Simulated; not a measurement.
# GdThN2

The computed numbers are results of PBEsol, scalar-relativistic (collinear spin) in a plane-wave PAW code at 420 eV, Γ-centred 10×10×10 mesh, 0.05 eV Gaussian smearing. The datasets are the program's generated set soft_2.

```xyz
4
Lattice="1.7843 1.0302 5.7901 -1.7843 1.0302 5.7901 0.0000 -2.0603 5.7901" Properties=species:S:1:pos:R:3 pbc="T T T"
Gd    0.0000    0.0000    8.6851
N     0.0000    0.0000   13.0291
N     0.0000    0.0000    4.3411
Th    0.0000    0.0000    0.0000
```

The chain of runs began from a structure of the Materials Project database, expanded in volume; all values here are this work's own. Such entries can be computed or ordered models and not known phases.

Magnetic state: ferromagnetic, site spin moments Gd 6.85 μB.

Question: Which orbitals carry the states at the Fermi level, and how many states are there?

Answer: Within 0.1 eV of it: Th 6d 30 %, Gd 5d 29 %, Th 5f 18 % (shares among the projected shells). The density of states at the Fermi level is about 1.3 states/eV per cell, averaged over 0.3 eV.

Density of states (tetrahedra, averaged over 0.4 eV; states/eV per cell of 4 atoms; energy in eV from the Fermi level; projections on Löwdin-orthogonalised atomic orbitals, summed over sites):

```tsv
E	total	N 2p	Gd 4f up	Gd 4f down	Th 5f down	Th 5f up	Gd 5d up	Gd 5d down	Th 6d up
-5.65	0.0	0.0	0.0	0.0	0.0	0.0	0.0	0.0	0.0
-5.25	0.5	0.2	0.0	0.0	0.0	0.0	0.0	0.0	0.1
-4.85	1.7	0.8	0.1	0.0	0.0	0.0	0.1	0.1	0.2
-4.45	3.4	1.5	0.7	0.0	0.0	0.0	0.1	0.1	0.2
-4.05	14.9	1.7	12.2	0.0	0.0	0.0	0.1	0.1	0.2
-3.65	7.9	2.9	3.4	0.0	0.1	0.1	0.2	0.3	0.3
-3.25	4.3	2.5	0.5	0.0	0.1	0.1	0.2	0.1	0.3
-2.85	3.2	1.9	0.2	0.0	0.1	0.1	0.1	0.2	0.2
-2.45	5.6	3.5	0.2	0.1	0.2	0.1	0.3	0.3	0.3
-2.05	5.1	3.3	0.1	0.0	0.1	0.2	0.3	0.2	0.2
-1.65	0.8	0.6	0.0	0.0	0.0	0.0	0.0	0.0	0.0
-1.25	0.3	0.1	0.0	0.0	0.0	0.0	0.0	0.0	0.0
-0.85	0.6	0.1	0.0	0.0	0.0	0.0	0.1	0.1	0.1
-0.45	0.9	0.1	0.0	0.0	0.1	0.1	0.1	0.1	0.1
-0.05	1.3	0.1	0.0	0.1	0.1	0.1	0.2	0.2	0.1
0.35	1.7	0.1	0.0	0.3	0.2	0.2	0.2	0.2	0.2
0.75	2.3	0.1	0.0	0.8	0.2	0.2	0.2	0.2	0.2
1.15	11.0	0.1	0.0	9.4	0.3	0.3	0.2	0.2	0.2
1.55	7.0	0.2	0.0	5.3	0.3	0.4	0.3	0.2	0.2
1.95	3.1	0.2	0.0	0.6	0.6	0.6	0.3	0.2	0.2
2.35	4.8	0.2	0.0	0.2	1.5	1.6	0.3	0.3	0.3
2.75	5.0	0.2	0.0	0.1	1.8	1.7	0.3	0.2	0.3
3.15	7.0	0.3	0.0	0.1	2.6	2.9	0.3	0.2	0.2
3.55	6.8	0.1	0.0	0.0	3.1	2.5	0.2	0.1	0.2
3.95	4.0	0.4	0.0	0.0	1.0	1.4	0.5	0.1	0.2
4.35	6.8	0.8	0.0	0.0	2.1	1.8	0.6	0.5	0.3
4.75	4.9	0.7	0.0	0.0	0.8	1.1	0.9	0.4	0.4
5.15	5.2	0.7	0.0	0.0	0.9	0.7	0.8	0.8	0.4
5.55	4.1	0.5	0.0	0.0	0.5	0.4	0.6	0.7	0.5
5.95	3.7	0.4	0.0	0.0	0.3	0.2	0.6	0.7	0.5
```

Without a U the 4f levels of Gd lie too near the Fermi level, so their share of the states there, and what hangs on it, is overstated. Spin–orbit coupling, which matters for such heavy elements, is left out. The run wasn't fully tested for a lower electronic state. Site moments are of spin, integrated over atomic spheres. Only parallel moments were tried, so the real magnetic order may be another.

A run of the calculation behind this (4 atoms in its input, 2 SCF iterations) needed 35 s on 4 threads (processor not recorded). Launch command: `dft run input.yaml --threads 4 --pin off --max-ram 4096MiB --backend cpu --events-out ev --progress --plain --runs-dir out`. The program was a development build.
